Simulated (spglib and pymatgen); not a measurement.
Space group R-3m, hexagonal axes (No. 166); a = b = 3.1184 Å, c = 18.9994 Å, α = β = 90.00°, γ = 120.00°

```
atom  site  symmetry       x       y       z
----  ----  --------  ------  ------  ------
Ag      3a       -3m  0.0000  0.0000  0.0000
Rh      3b       -3m  0.0000  0.0000  0.5000
O       6c        3m  0.0000  0.0000  0.1130
```

Expand the sites to the full conventional cell.

12 atoms, in fractional coordinates:

```tsv
atom	x	y	z
Ag	0.0000	0.0000	0.0000
Ag	0.3333	0.6667	0.6667
Ag	0.6667	0.3333	0.3333
Rh	0.0000	0.0000	0.5000
Rh	0.3333	0.6667	0.1667
Rh	0.6667	0.3333	0.8333
O	0.0000	0.0000	0.1130
O	0.0000	0.0000	0.8870
O	0.3333	0.6667	0.5537
O	0.3333	0.6667	0.7797
O	0.6667	0.3333	0.2203
O	0.6667	0.3333	0.4463
```

Structure: Materials Project mp-1018033, relaxed with DFT. Analysis: spglib and pymatgen, 0.01 Å.
